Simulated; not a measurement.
Input:

Input:
```yaml
crystal:
  lattice:
    - [3.090618428, 0.0, 0.0]
    - [0.0, 3.090618428, 0.0]
    - [0.0, 0.0, 3.090618428]
  atoms:
    - { symbol: Al, position: [0.0, 0.0, 0.0] }
    - { symbol: P, position: [0.5, 0.5, 0.5] }
kpoints:
  mp_grid: { grid: [13, 13, 13] }
  band_path:
    path:
      - [[0.0, 0.0, 0.0], [0.0, 0.5, 0.0], [0.5, 0.5, 0.0], [0.0, 0.0, 0.0], [0.5, 0.5, 0.5], [0.0, 0.5, 0.0]]  # Γ-X-M-Γ-R-X
      - [[0.5, 0.5, 0.5], [0.5, 0.5, 0.0]]  # R-M
    npoints: 18
basis: { xc_grid: 2 }
hamiltonian:
  xc: pbesol
  pseudopotentials: { kind: paw }
scf:
  n_extra_bands: 8
  convergence: { dr2_threshold: 0.0000000001 }
  occupations: { method: gaussian, width: 0.05 }
checkpoint: { write: metal.run }
output:
  forces: true
  stress: true
  eigenvalues: true
  cutoff_correction: 700 eV
  dos:
    e_range: [-15.0, 12.0]
    de: 0.05
    nscf_kmesh: { grid: [20, 20, 20] }
    projected: { site_lists: { cell: [Al, P] } }
```

Output (shortened):

```
Pseudopotential: Al, paw, valence charge 3
Pseudopotential: P, paw, valence charge 5
Functional definition: PBEsol
Crystal: 2 atoms, lattice volume = 29.521 Å³
Basis set: ecut = 420 eV, 587 PW (Γ), exchange–correlation on 48×48×48 points (8 copies of the dense FFT grid, shifted against one another)
Bands: 12, of which v1, the nominal top of the filled ones, is band 4 counted from 1 (3 counted from 0)
Symmetry: 48 space group operations
Space group: Pm-3m (ITA 221), of the structure as read, at distance tolerance 3.1e-5 Å
k-points: 84 of 2197
SCF iter   1: F=—  HF=-1264.498077 eV  |F-HF|=—  |Δ(HF+E_count)|=         —  Δρ=4.99e-3  dr2=1.40e-2  ethr=1.77e-3  ⟨swp⟩=5.6  Hψ=6887  notcnv=0  defer=26
preconditioner: auto → none
SCF iter   2: F=—  HF=-1264.495741 eV  |F-HF|=—  |Δ(HF+E_count)|=   2.34e-3  Δρ=3.80e-3  dr2=8.26e-3  ethr=1.75e-4  ⟨swp⟩=1.0  Hψ=1685  notcnv=0  defer=92
SCF iter   3: F=—  HF=-1264.493079 eV  |F-HF|=—  |Δ(HF+E_count)|=   2.66e-3  Δρ=1.12e-3  dr2=7.03e-4  ethr=1.03e-4  ⟨swp⟩=1.9  Hψ=1001  notcnv=0  defer=92
SCF iter   4: F=—  HF=-1264.492845 eV  |F-HF|=—  |Δ(HF+E_count)|=   2.35e-4  Δρ=1.61e-4  dr2=1.34e-5  ethr=8.79e-6  ⟨swp⟩=2.0  Hψ=1034  notcnv=0  defer=92
SCF iter   5: F=—  HF=-1264.492825 eV  |F-HF|=—  |Δ(HF+E_count)|=   1.99e-5  Δρ=1.62e-5  dr2=4.95e-8  ethr=1.68e-7  ⟨swp⟩=2.4  Hψ=1128  notcnv=0  defer=92
SCF iter   6: F=—  HF=-1264.492824 eV  |F-HF|=—  |Δ(HF+E_count)|=   7.68e-7  Δρ=1.06e-6  dr2=6.19e-10  ethr=6.19e-10  ⟨swp⟩=2.5  Hψ=1159  notcnv=0  defer=92
SCF iter   7: F=-1264.492824 eV  HF=-1264.492824 eV  |F-HF|=2.27e-13  |Δ(HF+E_count)|=  2.36e-10  Δρ=6.78e-8  dr2=1.10e-12  ethr=1.25e-12  ⟨swp⟩=8.9  Hψ=4894  notcnv=0
SCF 1 converged in 7 iterations: F = -1264.492824 eV  dr2 = 1.10e-12
NSCF: frozen V_eff on 110 k-points
NSCF: frozen V_eff on 286 k-points
SCF converged after 7 iterations
Free energy (F): -1264.492824 eV
Harris-Foulkes:  -1264.492824 eV  (|F-HF|=2.27e-13)
Internal energy: -1264.491624 eV  (E = F + TS)
E sigma→0 (E₀):  -1264.492224 eV
Entropy (-TS):   -0.001200 eV (-0.600 meV/atom)
Estimated correction to a cutoff of 700 eV: -0.000986 eV
Fermi energy:    9.851367 eV
--- Per-component energies (eV) ---
  E_band       = 33.544797
  E_kinetic    = 94.706412
  E_local      = -22.026808  (includes V_loc(G=0)·N_el)
  E_nonlocal   = 43.990459
  E_hartree    = 9.626813
  E_xc         = -101.468492
  E_vxc        = -91.303552  (∫ρ·V_xc dr)
  E_paw        = -1008.610620  (= ΣΔE_a)
  E_vpaw       = -11.075337  (= ΣTr[D̂ρ^β])
  E_aug_tail   = 0.000001  (compensation charges beyond the density's cutoff)
  E_ewald      = -280.774624
  E_core_change = 0.065235  (= ΣΔE_core)
  E_smearing   = -0.001200  (= −TS)
  E_closure    =  0.000000  (closes the sum)
  Σ components = -1264.492824   (vs F -1264.492824, Δ=0.00e0)
  [band-id]    e_kinetic+e_local+e_nonlocal+2·e_hartree+e_vxc+e_vpaw+e_augmentation_tail = 33.544801   (vs E_band 33.544797, Δ=4.70e-6)
--- Forces (eV/Å), atoms counted from 1 ---
  atom   1  Al     0.00000000     0.00000000     0.00000000
  atom   2  P      0.00000000     0.00000000     0.00000000
  max |Σ_I F_I| component: 0.0 eV/Å
--- Stress (GPa, compression-positive) ---
        0.008437       0.000000       0.000000
        0.000000       0.008437       0.000000
        0.000000       0.000000       0.008437
  P = ⅓ Tr σ = 0.0084 GPa (0.084 kbar)
--- Band table (eV; the first three rows and the last of 84) ---
  k-point 0: bands = ["-4.5683", "9.0237", "9.0237", "9.0237", "11.1061", "12.5825", "12.5825", "21.9896", "21.9896", "21.9896", "22.5726", "22.5726"]
  k-point 1: bands = ["-4.4857", "7.9668", "9.0902", "9.0902", "11.4792", "12.6727", "13.4720", "20.8611", "20.8611", "21.6259", "22.6549", "23.4713"]
  k-point 2: bands = ["-4.2401", "6.2703", "9.2861", "9.2861", "11.8395", "12.9432", "15.3861", "19.4119", "19.4119", "20.8181", "22.9002", "23.3882"]
  k-point 83: bands = ["1.9990", "5.7646", "5.8399", "5.8399", "8.8481", "8.9311", "8.9311", "11.5631", "28.4150", "28.4150", "28.6584", "29.8978"]
```

Cost: around 8 core-seconds (rough) on shared cores.

The start of the workflow was typed in or built on a structure type; neither database checked (COD, Materials Project) lists it. It is not the phase usual at ambient conditions (space group No. 216). Symmetry was held in the PBEsol relaxation. At this level the phase is mechanically unstable. The volume moved by 16 % from the start of the relaxation.

Potentials: the later of the program's two PAW sets.

The program is a plane-wave DFT code.
